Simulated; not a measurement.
A starting guess for Cd:

```
CELL_PARAMETERS angstrom
      2.98000     0.00000     0.00000
     -1.49000     2.58076     0.00000
      0.00000     0.00000     5.62028
ATOMIC_POSITIONS crystal
  Cd 0.33333 0.66667 0.75000
  Cd 0.66667 0.33333 0.25000
```

Problem. What pressure does LDA in a plane-wave PAW code find here?

Solution. -4.5 GPa.

Problem. Cell and atoms are relaxed under the start's symmetry. What changes?

Solution. The volume shrinks by 7.7 % and the energy changes by -25 meV/atom; space group P6_3/mmc. Structure at the end of this first relaxation, on a coarse k-mesh:
```
CELL_PARAMETERS angstrom
      2.91556     0.00000     0.00000
     -1.45778     2.52495     0.00000
      0.00000     0.00000     5.41727
ATOMIC_POSITIONS crystal
  Cd 0.33333 0.66667 0.75000
  Cd 0.66667 0.33333 0.25000
```

Symmetry was held in the LDA relaxation.

Potentials: the earlier of the program's two PAW sets. The files were generated under PBE; for other functionals the program regenerates the frozen cores, and for LDA and PBEsol the local potential too.
